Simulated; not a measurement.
TiAl (CsCl type, space group No. 221) at seven volumes, DFT-PBEsol with PAW potentials, scaled uniformly. One row is withheld.

```
V (Å³/atom)  P (GPa)
-----------  -------
14.304         13.45
14.775          8.28
15.247          3.82
15.719         -0.01
16.190             ?
16.662         -6.17
17.133         -8.62
```

Problem. Fit the shown pressures and predict the withheld one.

Solution. Third-order Birch–Murnaghan: P = (3/2)B₀(x^(7/2) − x^(5/2))[1 + (3/4)(B′ − 4)(x − 1)] with x = (V₀/V)^(2/3). Least squares on the six rows gives V₀ = 15.717 Å³/atom, B₀ = 118.5 GPa, B′ = 3.95. At V = 16.190, x = 0.9804 and P = -3.31 GPa. The run itself gave -3.32 GPa.

Space group Pm-3m (CsCl type). The first step of the workflow began from a Materials Project structure, measured or hypothetical; the Crystallography Open Database copy checked does not list it. It is not the phase usual at ambient conditions (space group No. 123). The PBEsol relaxation kept the symmetry of its start. At this level the phase is mechanically unstable. The run is not spin-polarised.

Potentials: the earlier of the program's two PAW sets. The files were generated under PBE; for other functionals the program regenerates the frozen cores, and for LDA and PBEsol the local potential too.
